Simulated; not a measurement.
NiO:
```yaml
crystal:
  lattice:
    - [1.46181, 0.84398, 4.72580]
    - [-1.46181, 0.84398, 4.72580]
    - [0.00000, -1.68796, 4.72580]
  atoms:
    - { symbol: Ni, position: [0.00000, 0.00000, 0.00000] }
    - { symbol: O, position: [0.75000, 0.75000, 0.75000] }
    - { symbol: Ni, position: [0.50000, 0.50000, 0.50000] }
    - { symbol: O, position: [0.25000, 0.25000, 0.25000] }
```
The run is spin-polarised; directions of the spins, atom by atom: ↑ 0 ↓ 0.

Relaxed with PBEsol. Special points in fractions of this cell's reciprocal vectors: Γ (0.000, 0.000, 0.000); T (0.500, 0.500, 0.500); H2 (0.812, 0.188, 0.500); H0 (0.500, -0.188, 0.188); L (0.500, 0.000, 0.000); S0 (0.344, -0.344, 0.000); S2 (0.656, 0.000, 0.344); F (0.500, 0.000, 0.500).

Question: List the band energies nearest the valence-band maximum at these points for plane-wave PAW PBEsol.

Answer: In eV from the valence-band maximum; about four levels below and two above (degenerate sets whole), none deeper than 8.9 eV; … stands for higher levels left out; points with the same levels are listed once.

| k | below | above |
|---|---|---|
| Γ ↑ | -1.64 -1.64 -0.63 -0.63 -0.29 | 2.01 2.01 … |
| T ↑ | -0.86 -0.86 -0.70 -0.10 -0.10 | 1.37 1.37 … |
| H2 ↑ | -0.52 -0.43 -0.24 -0.14 | 1.39 1.48 … |
| L ↑ | -0.44 -0.31 -0.27 -0.11 | 1.33 1.39 … |
| S0 ↑ | -0.55 -0.46 -0.24 -0.15 | 1.42 1.47 … |
| F ↑ | -0.80 -0.42 -0.25 -0.12 | 2.04 2.10 … |

Space group R-3m (nearly rock salt). The cell lies within 0.08 Å of space group Fm-3m (rock salt), so the lower symmetry may be a remainder of the relaxation or due to the spin order. The PBEsol relaxation kept the symmetry of its start, as lowered by the spin order. Magnetic state: antiferromagnetic, chosen from 3 collinear starts compared on coarse meshes (ties went to the first, and starts can fall back to one state), not a proven ground state. Textbook magnetic order: antiferromagnetic. No Hubbard U is applied. Point labels and valley counts follow the cell and symmetry of the run, lower than the named group.

Potentials: the earlier of the program's two PAW sets. The files were generated under PBE; for other functionals the program regenerates the frozen cores, and for LDA and PBEsol the local potential too.
